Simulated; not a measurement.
These are results of DFT PBE, scalar-relativistic, plane waves, PAW, not measurements. Settings: cutoff 420 eV, Γ-centred meshes spaced at most about 0.3 Å⁻¹, and about 0.25 Å⁻¹ or finer for metals (2π included), Gaussian smearing. Spin is collinear in cells that carry moments; the others ran without spin or lost their moments.

All energies are static (0 K, no zero-point motion).

Task: Which of these relaxed structures of Ag₂O₃ is the lowest in energy?
A. (no moments) Space group Immm (No. 71), orthorhombic, a = 3.595 Å, b = 6.623 Å, c = 6.775 Å. Ag has 4 O at 2.24–2.27 Å; around O on a site of symmetry 2mm lie 1 O at 1.31 Å and 2 Ag at 2.24 Å; around O on a site of symmetry mmm lie 4 Ag at 2.27 Å.
B. (no moments) Space group Fdd2 (No. 43), orthorhombic, a = 10.581 Å, b = 12.950 Å, c = 3.865 Å. Ag has 4 O at 1.98–2.07 Å; O on a site of symmetry 2 is surrounded by 2 Ag at 1.98 Å; O on a site of symmetry 1 has 3 Ag at 2.04–2.07 Å.
C. (no moments) Space group P2_1/m (No. 11), monoclinic, a = 4.704 Å, b = 6.409 Å, c = 5.189 Å, β = 103.9°. Ag on a site of symmetry -1 is surrounded by 4 O at 1.99–2.02 Å; around Ag on a site of symmetry m lie 4 O at 2.04–2.08 Å; O on a site of symmetry m is surrounded by 2 Ag at 1.99 Å; around O on a site of symmetry 1 lie 3 Ag at 2.02–2.08 Å.
D. (parallel moments up to 0.2 μB) Space group R-3m (No. 166), trigonal, a = 3.330 Å, c = 19.893 Å. Ag is surrounded by 3 O at 2.12 Å and 3 O at 2.34 Å; O on a site of symmetry -3m has 6 Ag at 2.34 Å; O on a site of symmetry 3m has 3 Ag at 2.12 Å.
E. (no moments) Space group Pmmm (No. 47), orthorhombic, a = 3.173 Å, b = 3.193 Å, c = 8.032 Å. Ag on its first site is surrounded by 8 O at 2.36 Å; around Ag on its second site lie 4 O at 2.25 Å; O on a site of symmetry mm2 has 1 O at 1.44 Å and 4 Ag at 2.36 Å; around O on a site of symmetry mmm lie 4 Ag at 2.25 Å.

Result: B. The next of these, C, lies 51 meV/atom higher. Forms: B Fdd2; C P2_1/m; A Immm; D tetradymite type, R-3m; E Pmmm. Counting O atoms around Ag (those within 1.25 times the shortest such distance or 1.15 times the sum of covalent radii; a plus sign parts nearer from farther groups; a slash parts the counts of unlike sites): B has Ag 4; C has Ag 4; A has Ag 4; D has Ag 3+3; E has Ag 4/8. A holds O–O pairs (shortest 1.31 Å, as in superoxide); E holds O–O pairs (shortest 1.44 Å, as in peroxide) (bonds between like non-metal atoms; other contacts aren't counted). Origin: A, C, D and E, invented; B, reached from a cell as deposited in COD.

No dispersion correction is applied, so the spacing and binding between layers, chains or molecules are poorly described (P2_1/m, Immm, R-3m, Pmmm), and this can change margins and order among such cells. A magnetic state wasn't ruled out in cells without spin, among them P2_1/m, Immm, Pmmm. Another magnetic order may lie lower. Cells relaxed within their symmetry can be saddle points. Some structure types and database cells were kept out of the candidates from the start, so a known form may be missing.
